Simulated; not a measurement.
## Mo: computed property card

Mo:
Space group P6₃/mmc (No. 194); a = b = 2.7302 Å, c = 4.8373 Å, α = β = 90.00°, γ = 120.00°

```csv
atom,site,symmetry,x,y,z
Mo,2c,-6m2,0.3333,0.6667,0.2500
```

Space group P6_3/mmc (No. 194), hcp (Mg type); conventional cell a = b = 2.730 Å, c = 4.837 Å, α = β = 90.00°, γ = 120.00°.

Method: DFT-PBEsol with PAW potentials. Geometry: relaxed at this level of theory. Other levels are named where they apply.

**Cell and energy**

- Volume per atom: 15.61 Å³
- Density: 10.20 g/cm³

**Electronic structure**

Electronic character: metallic (no gap)
Density of states at the Fermi level: 1.3 states/eV per atom (mean over ±0.08 eV)
Gap with spin–orbit coupling: none (metallic)

**Mechanics**

* **Bulk modulus (Birch–Murnaghan fit)**: 2510 kbar
* **Pressure derivative B′**: 4.0

**Phonons**

- Highest zone-centre frequency = 263 cm⁻¹
- Zone-centre stability = unstable, softest mode 27i cm⁻¹

The start of the workflow was typed in or built on a structure type; the Crystallography Open Database copy checked does not list it. It is not the phase usual at ambient conditions (space group No. 229). Symmetry was held in the PBEsol relaxation; of distortions, only those at the zone centre were tested, and some modes there are weakly imaginary. No spin polarisation was allowed. As this level gives no gap, phonon frequencies hold no LO–TO term and depend on the k-mesh and smearing (Fermi–Dirac, 0.1 eV here). Axis ratios of metals converge slowly with the k-mesh, so a and c are less sure than the volume. On the denser mesh and wider smearing of the elastic run this cell carries a stress of 0.4 GPa. Spin–orbit coupling is left out wherever it is not named.

Potentials: the earlier of the program's two PAW sets. The files were generated under PBE; for other functionals the program regenerates the frozen cores, and for LDA and PBEsol the local potential too.
